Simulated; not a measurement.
## Stress against strain in Ga2Cu

```yaml
crystal:
  lattice:
    - [2.83000, 0.00000, 0.00000]
    - [0.00000, 2.83000, 0.00000]
    - [0.00000, 0.00000, 5.83900]
  atoms:
    - { symbol: Ga, position: [0.50000, 0.50000, 0.29500] }
    - { symbol: Ga, position: [0.50000, 0.50000, 0.70500] }
    - { symbol: Cu, position: [0.00000, 0.00000, 0.00000] }
```

Atom numbers follow the list: Ga1, Ga2, Cu3.

The geometry is COD entry 1524302, unchecked; take it as a test cell.

Method: DFT, PBEsol, all-electron LAPW, scalar-relativistic.

Sampling and basis: a Γ-centred 14×14×7 k mesh, Fermi–Dirac smearing of 0.08 eV, basis error target 1 meV/atom, no spin polarisation.

The strain is applied along the Cartesian axes of the cell as listed (the other components stay zero). Fractional coordinates are held (clamped ions).

σ is the change of stress from the unstrained cell, whose pressure is -3.62 GPa (positive in compression); in σ tension is positive, so slopes are stress–strain coefficients at that pressure. In a metal the k mesh adds noise.

Only quantities that a quadratic follows smoothly over the whole series are listed; rougher ones are left out.

```
εxx = εyy  σzz (GPa)  σxx (GPa)
  -0.0200      -1.80      -4.03
   0.0000       0.00       0.00
   0.0100       0.71       1.69
   0.0200       1.30       3.18
```

(1) Fit the series and read off the stiffness at zero strain.

(2) One run, at εxx = εyy = -0.0100, is withheld. Predict its row.

## Answers

(1) Least-squares fits y = p0 + p1 x + p2 x² to the rows give σzz (GPa): p1 = 77.5, p2 = -620; σxx (GPa): p1 = 180, p2 = -1100. So C13 + C23 = 77 GPa and C11 + C12 = 180 GPa, for these axes.

(2) The fits give -0.84, -1.91; the run gave -0.84, -1.90.

Time and hardware: 5 timed runs behind this (inputs of 3 atoms) took 91 s to 2.1 min of wall time each (median 2 min), on one thread of Arm Neoverse V1 or Arm Neoverse V2. Launch command: `dft run input.yaml --threads 1 --pin off --max-ram 4096MiB --backend cpu --events-out ev --progress --plain --runs-dir out`. The hosts were shared with other jobs. The program was a development build.
